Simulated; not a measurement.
# SCF questions for CuO

We look at CuO: a measured crystal structure (space group C2/c), with 4 atoms per cell. Source: COD entry 9014934, which need not be the ambient phase.

```yaml
crystal:
  lattice:
    - [2.33660, -1.73850, 0.00000]
    - [2.33660, 1.73850, 0.00000]
    - [-0.76216, 0.00000, 5.06194]
  atoms:
    - { symbol: Cu, position: [0.00000, 0.50000, 0.00000] }
    - { symbol: Cu, position: [0.50000, 0.00000, 0.50000] }
    - { symbol: O, position: [0.54830, 0.45170, 0.25000] }
    - { symbol: O, position: [0.45170, 0.54830, 0.75000] }
```

Site labels below count the atoms in this order, from 1.

These are results of DFT, LDA+U, PAW, plane waves, scalar-relativistic, not measurements.

| Setting | Value |
| --- | --- |
| Hubbard term (Dudarev form) | U − J = 4 eV on Cu d, on Löwdin-orthonormalised all-electron atomic orbitals |
| Plane-wave cutoff | 420 eV |
| k-point mesh | 8×8×5 (Γ-centred) |
| Occupations | Fermi–Dirac smearing, 0.05 eV |
| Valence electrons | 50 |
| Spin | collinear, starting moments Cu1 1.00, Cu2 1.00 μB |

Moments by site are taken inside atomic spheres; the rest lies between them.

The starting density is a sum of atomic densities. β is the mixing step of the charge; the magnetisation has a step of its own, which the program sets unless it is named.

A static U favours moments and orbital order; the result depends on U and need not be the measured state. Only one magnetic start was run, with no search, so the state need not be the lowest.

Default run: converged in 45 iterations, non-magnetic, no gap on the k-mesh. The search for lower states is off, and runs that name a mixer don't switch to direct minimisation.

(1) Change to Broyden, β 0.5, preconditioner Kerker scaled by the density of states (limit 70 iterations). Does it converge, and to what?

(2) Outcome with one k-point (Gamma), no switch to direct minimisation (limit 70 iterations)?

(3) Change to fixed occupations (limit 70 iterations). Does it converge, and to what?

Answers

(1) Not converged after 70 iterations. The residual first falls (from 2.8e+00 eV) and then wanders between 5e-05 and 5e-03 eV without settling.

(2) Converged in 20 iterations: free energy shifted by +907 meV/atom, forces change by up to 0.892 eV/Å, pressure -5.0 GPa against -6.0, moments Cu1 0.39, Cu2 0.39, O3 0.58, O4 0.58 μB against Cu1 0.00, Cu2 0.00.

(3) Input refused. inconsistent input (scf.occupations.method, magnetization): a σ = 0 step fill (method: fixed, or a smearing width below the step floor) with no hard lock on the total moment puts the same N_el/2 bands in each spin channel, which gives a total moment of zero, but the starting moments sum to +2.0000 μB; [...]
